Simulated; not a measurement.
SrZrO3:
```yaml
crystal:
  lattice:
    - [2.90280, 1.67593, 4.70903]
    - [-2.90280, 1.67593, 4.70903]
    - [0.00000, -3.35186, 4.70903]
  atoms:
    - { symbol: Sr, position: [0.26698, 0.26698, 0.26698] }
    - { symbol: Sr, position: [0.76698, 0.76698, 0.76698] }
    - { symbol: Zr, position: [0.01163, 0.01163, 0.01163] }
    - { symbol: Zr, position: [0.51163, 0.51163, 0.51163] }
    - { symbol: O, position: [0.75301, 0.18927, 0.32939] }
    - { symbol: O, position: [0.32939, 0.75301, 0.18927] }
    - { symbol: O, position: [0.18927, 0.32939, 0.75301] }
    - { symbol: O, position: [0.82939, 0.68927, 0.25301] }
    - { symbol: O, position: [0.25301, 0.82939, 0.68927] }
    - { symbol: O, position: [0.68927, 0.25301, 0.82939] }
```

Relaxed with PBEsol. Special points in fractions of this cell's reciprocal vectors: Γ (0.000, 0.000, 0.000); T (0.500, 0.500, 0.500); H2 (0.749, 0.251, 0.500); H0 (0.500, -0.251, 0.251); L (0.500, 0.000, 0.000); S0 (0.376, -0.376, 0.000); S2 (0.624, 0.000, 0.376); F (0.500, 0.000, 0.500).

**Question.** List the band energies nearest the valence-band maximum at these points for PBEsol with spin–orbit coupling (plane waves, PAW).

**Answer.** In eV from the valence-band maximum; about four levels below and three above (degenerate sets whole), none deeper than 8.9 eV; points with the same levels are listed once.

```
k                     below                above
--  -----------------------  -------------------
Γ   -0.19 -0.19 -0.06 -0.06  3.75 3.75 3.81 3.81
T   -0.53 -0.53 -0.53 -0.53  5.37 5.37 5.37 5.37
H2  -0.33 -0.33 -0.32 -0.32  4.90 4.90 4.93 4.93
L   -0.29 -0.29 -0.29 -0.29  5.17 5.17 5.18 5.18
S0  -0.49 -0.47 -0.08 -0.07       4.53 4.55 5.20
F     -0.20 -0.20 0.00 0.00  4.07 4.07 5.21 5.21
```

Space group R3c. The start of the workflow was typed in or built on a structure type; neither database checked (COD, Materials Project) lists it. COD files the formula under space group No. 62, 63, 221, so this cell is another polymorph or a model. Whether it is the stable phase at ambient conditions was not checked. The cell was relaxed with PBEsol under the symmetry of its start; phonons on a q-mesh show no instability. The run is not spin-polarised.

Potentials: the earlier of the program's two PAW sets. The files were generated under PBE; for other functionals the program regenerates the frozen cores, and for LDA and PBEsol the local potential too.
